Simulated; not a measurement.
## How much do the gradients of MoS2 with hydrogen replacing S depend on the method?

Cell: a supercell of MoS2 (space group P6_3/mmc) built from an entry of the Crystallography Open Database (COD), with the ions relaxed around the defect (PBE).

```cif
data_structure
_symmetry_space_group_name_H-M 'P 1'
_symmetry_Int_Tables_number 1
_cell_length_a 9.5070
_cell_length_b 6.3380
_cell_length_c 12.3240
_cell_angle_alpha 90.000
_cell_angle_beta 90.000
_cell_angle_gamma 120.000
_cell_volume 643.10
loop_
_atom_site_label
_atom_site_type_symbol
_atom_site_fract_x
_atom_site_fract_y
_atom_site_fract_z
_atom_site_occupancy
Mo1 Mo 0.11095 0.33321 0.24958 1
Mo2 Mo 0.11100 0.83327 0.24970 1
Mo3 Mo 0.44430 0.33324 0.24996 1
Mo4 Mo 0.44427 0.83320 0.24995 1
Mo5 Mo 0.77773 0.33326 0.24991 1
Mo6 Mo 0.77772 0.83334 0.24984 1
Mo7 Mo 0.22188 0.17059 0.74764 1
Mo8 Mo 0.22104 0.66152 0.74752 1
Mo9 Mo 0.55478 0.16568 0.74429 1
Mo10 Mo 0.55312 0.66528 0.74660 1
Mo11 Mo 0.89255 0.17002 0.74940 1
Mo12 Mo 0.89193 0.66849 0.74885 1
H13 H 0.10879 0.33215 0.66908 1
S14 S 0.11137 0.83397 0.62179 1
S15 S 0.44054 0.33454 0.61928 1
S16 S 0.43961 0.82547 0.61930 1
S17 S 0.78443 0.33584 0.62148 1
S18 S 0.78260 0.83911 0.62257 1
S19 S 0.22229 0.16666 0.12318 1
S20 S 0.22226 0.66679 0.12318 1
S21 S 0.55542 0.16657 0.12340 1
S22 S 0.55543 0.66660 0.12332 1
S23 S 0.88861 0.16651 0.12317 1
S24 S 0.88866 0.66647 0.12321 1
S25 S 0.11260 0.33439 0.87660 1
S26 S 0.11621 0.83722 0.87464 1
S27 S 0.44243 0.32919 0.87310 1
S28 S 0.44193 0.83374 0.87303 1
S29 S 0.77603 0.32903 0.87406 1
S30 S 0.77687 0.83514 0.87438 1
S31 S 0.22182 0.16654 0.37626 1
S32 S 0.22176 0.66617 0.37625 1
S33 S 0.55547 0.16659 0.37648 1
S34 S 0.55553 0.66669 0.37636 1
S35 S 0.88911 0.16681 0.37629 1
S36 S 0.88896 0.66674 0.37634 1
```

Atoms are numbered from 1 in the order listed; like atoms form one site, named after its first atom.

First run. The numbers come from a DFT calculation (PBE, plane waves and PAW, scalar-relativistic, 420 eV cutoff, Γ-centred 3×4×2 k-points, Fermi–Dirac smearing 0.01 eV, cell charge +1).

```json
{"site": "Mo7", "atom": "7", "V_zz (10²¹ V/m²)": "-9.68", "η": "0.69"}
{"site": "Mo8", "atom": "8", "V_zz (10²¹ V/m²)": "-9.76", "η": "0.67"}
{"site": "Mo11", "atom": "11", "V_zz (10²¹ V/m²)": "-9.64", "η": "0.53"}
{"site": "Mo12", "atom": "12", "V_zz (10²¹ V/m²)": "-8.83", "η": "0.03"}
{"site": "H", "atom": "13", "V_zz (10²¹ V/m²)": "-0.24", "η": "0.11"}
{"site": "S14", "atom": "14", "V_zz (10²¹ V/m²)": "-3.88", "η": "0.35"}
{"site": "S15", "atom": "15", "V_zz (10²¹ V/m²)": "-4.35", "η": "0.37"}
{"site": "S16", "atom": "16", "V_zz (10²¹ V/m²)": "-4.31", "η": "0.23"}
{"site": "S17", "atom": "17", "V_zz (10²¹ V/m²)": "-4.58", "η": "0.33"}
{"site": "S18", "atom": "18", "V_zz (10²¹ V/m²)": "-4.90", "η": "0.29"}
{"site": "S26", "atom": "26", "V_zz (10²¹ V/m²)": "-6.85", "η": "0.34"}
{"site": "S27", "atom": "27", "V_zz (10²¹ V/m²)": "-6.38", "η": "0.40"}
{"site": "S30", "atom": "30", "V_zz (10²¹ V/m²)": "-6.05", "η": "0.39"}
{"site": "S35", "atom": "35", "V_zz (10²¹ V/m²)": "-5.20", "η": "0.01"}
```

Second run. The same atoms and settings, except that the functional is r2SCAN and the cutoff is 500 eV.

(1) What does the second run give?

Answers

(1) 

```tsv
site	atom	V_zz	η	change of V_zz
Mo7	7	-9.84	0.66	-0.16
Mo8	8	-9.89	0.64	-0.13
Mo11	11	-9.87	0.51	-0.23
Mo12	12	-8.86	0.03	-0.03
H	13	-0.26	0.10	-0.02
S14	14	-4.11	0.27	-0.23
S15	15	-4.52	0.30	-0.17
S16	16	-4.49	0.18	-0.18
S17	17	-4.72	0.28	-0.14
S18	18	-5.03	0.24	-0.13
S26	26	-6.99	0.30	-0.14
S27	27	-6.49	0.39	-0.11
S30	30	-6.19	0.39	-0.14
S35	35	-5.26	0.01	-0.06
```

The largest change of V_zz is on S14, from -3.88 to -4.11. In per cent, |V_zz| changes by 0 to +2 on Mo, +1 to +6 on S (all sites that start above 2). The table leaves out 20 of the 34 sites, with |V_zz| up to 8.23; their tensors move by 0.19 at most along any direction. The statements above cover all sites.

The run isn't spin-polarised, and a state with spin may lie lower. The defect repeats with the cell of 36 atoms, so it feels its images: sites between two images don't show the values beside a lone defect, and zeros or small values of η there can come from the images' arrangement. Mo and S carry a gradient in the pure host already, so the values there aren't the defect's effect alone. The shape of the repeated cell lowers the symmetry of the defect's site from 3m to 1, so η and the spread among like neighbours partly reflect the cell. A uniform background compensates the cell's charge. The defect cell has no gap above 0.1 eV on its mesh, so the values can hang on the smearing and the k-mesh. Without spin–orbit coupling (the program notes it for Mo) the gradients can shift by some per cent, and by up to a factor of two as the program warns.

Run times: of two timed runs behind this (inputs of 36 atoms), the shorter took 4.3 min of wall time and the longer 6.5 min, on 4 threads of Arm Neoverse V1. Launch command: `dft run input.yaml --threads 4 --pin off --max-ram 8192MiB --backend cpu --events-out ev --progress --plain --runs-dir out`. The machines were shared with other jobs. The program was a development build.
